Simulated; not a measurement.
### Question
Monolayer WGe$_{2}$P$_{4}$ (MA2Z4 (prismatic core, outer Z over the empty site)-type, P-6m2 in the vacuum cell, 7 atoms) is relaxed with plane-wave PAW r²SCAN+D4. What in-plane lattice and thickness result?

### Answer
a = 3.517 Å; 9.51 Å between the outermost nuclei.

Band gap: 0.53 eV (direct). Ionisation potential (Kohn–Sham): 5.45 eV. Electron affinity (Kohn–Sham): 4.92 eV. Electron effective mass, in the valley at K: 0.18 mₑ. Hole effective mass, in the valley at K: 0.21 mₑ. Hole effective mass with spin–orbit coupling, in the valley at K: 0.095 mₑ. Gap with spin–orbit coupling: 0.27 eV. HSE06 gap on the r²SCAN+D4 cell: 0.73 eV. HSE06 ionisation potential: 5.57 eV.

The layer was typed in or built on a layer type; whether it exists free-standing was not checked. The r²SCAN+D4 relaxation kept the symmetry of its start; whether a distortion lowers the energy is not shown. The run is not spin-polarised. Spin–orbit coupling is left out wherever it is not named.

Potentials: the later of the program's two PAW sets.
